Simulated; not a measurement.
**How far is PAW off for MnSe?**

```yaml
crystal:
  lattice:
    - [0.00000, 2.91000, 2.91000]
    - [2.91000, 0.00000, 2.91000]
    - [2.91000, 2.91000, 0.00000]
  atoms:
    - { symbol: Mn, position: [0.00000, 0.00000, 0.00000] }
    - { symbol: Se, position: [0.75298, 0.75298, 0.75298] }
```

Atom numbers follow the list: Mn1, Se2.

The cell comes from COD entry 1010117, which wasn't checked; take it as a given geometry. It is an old determination, and later ones may differ. The listed cell was then made from it by scaling, straining or moving an atom.

Other magnetic orders may lie lower; this is the state that the run reached.

All numbers are computed: DFT, PBE, PAW with the program's default frozen-core files, scalar-relativistic; DFT, PBE, all-electron PAW with datasets made for the crystal, scalar-relativistic; DFT, PBE, all-electron LAPW, scalar-relativistic.

For PAW: a Γ-centred 12×12×12 k mesh, Fermi–Dirac smearing of 0.05 eV, cutoff 420 eV, spin-polarised from start moments Mn1 4 μB. The crystal-made all-electron datasets (AE datasets) take a cutoff of 340 eV at this cell. LAPW targets a basis error of 0.5 meV/atom. The runs share mesh, smearing and spin set-up. Plane-wave (PAW) pressures include the program's estimate of the Pulay term.

Stress and pressure are positive in compression.

The change that made this cell: atom 2 (Se) moved by (0.0173, 0.0173, 0.0173) Å.

In a metal, gradients converge slowly with the k mesh: the values move by tens of per cent from one mesh to another, at times in sign, so only the comparison on one mesh counts.

```csv
quantity,PAW,AE datasets,LAPW
pressure (GPa),2.76,2.78,2.78
stress yz (GPa),0.43,0.43,0.43
stress xz (GPa),0.43,0.43,0.43
stress xy (GPa),0.43,0.43,0.43
"force on Mn1, y (eV/Å)",0.101,0.101,0.101
"force on Se2, x (eV/Å)",-0.101,-0.101,-0.101
moment of the cell (μB),4.903,4.904,4.904
field gradient Vzz at Mn1 (10²¹ V/m²),-0.66,-0.66,–
```

PAW's pressure differs from the LAPW value by -0.02 GPa.

Time and hardware: 3 timed runs behind this (inputs of 2 atoms) took 45 s to 3.8 min of wall time each, on one thread (processor not recorded). The program was a development build.
